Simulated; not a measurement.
Relaxed-ion elastic tensor of GaAs (wurtzite, space group No. 186) in GPa (Voigt order), PBEsol (plane waves, PAW); density 5.31 g/cm³, 22.64 Å³ per atom.

```json
[
 {"": "1", "1": "132", "2": "44.8", "3": "29.0", "4": "0.0", "5": "0.0", "6": "0.0"},
 {"": "2", "1": "44.8", "2": "132", "3": "29.0", "4": "0.0", "5": "0.0", "6": "0.0"},
 {"": "3", "1": "29.0", "2": "29.0", "3": "154", "4": "0.0", "5": "0.0", "6": "0.0"},
 {"": "4", "1": "0.0", "2": "0.0", "3": "0.0", "4": "34.5", "5": "0.0", "6": "0.0"},
 {"": "5", "1": "0.0", "2": "0.0", "3": "0.0", "4": "0.0", "5": "34.5", "6": "0.0"},
 {"": "6", "1": "0.0", "2": "0.0", "3": "0.0", "4": "0.0", "5": "0.0", "6": "43.6"}
]
```

### Question
Is the crystal mechanically stable?

### Answer
Yes: the smallest eigenvalue of C is 34.5 GPa.

### Question
Work out the Voigt, Reuss and Hill averages.

### Answer
K_V = 69.3, K_R = 69.3, K_H = 69.3; G_V = 43.5, G_R = 41.6, G_H = 42.6 GPa.

### Question
Give Young's modulus, Poisson's ratio, Pugh's ratio and the universal anisotropy index.

### Answer
E = 9KG/(3K + G) = 106 GPa; ν = 0.24; K/G = 1.63 (brittle by the Pugh limit of 1.75); A_U = 5G_V/G_R + K_V/K_R − 6 = 0.23.

### Question
Estimate the sound speeds and the Debye temperature.

### Answer
v_l = √((K + 4G/3)/ρ) = 4870 m/s, v_t = √(G/ρ) = 2830 m/s, mean 3140 m/s; Θ = (h/k)(3n/4πV)^(1/3) v_m = 331 K.

### Question
Solve the Christoffel equation for the three sound speeds along x, y, z.

### Answer
Eigenvalues of C_ijkl n_j n_l equal ρv² (piezoelectric stiffening left out). In km/s, slowest first: x 2.55, 2.87, 4.99; y 2.55, 2.87, 4.99; z 2.55, 2.55, 5.38.

### Question
How much does each axis shrink under pressure?

### Answer
Linear compressibilities β_i = Σ_j S_ij (j = 1 to 3): x 4.9, y 4.9, z 4.7 per TPa.

Space group P6_3mc (wurtzite). The first step of the workflow began from a Materials Project structure, measured or hypothetical; the Crystallography Open Database copy checked does not list it. It is not the phase usual at ambient conditions (space group No. 216). The PBEsol relaxation kept the symmetry of its start; its stability against distortions is not shown here.

Potentials: the later of the program's two PAW sets.
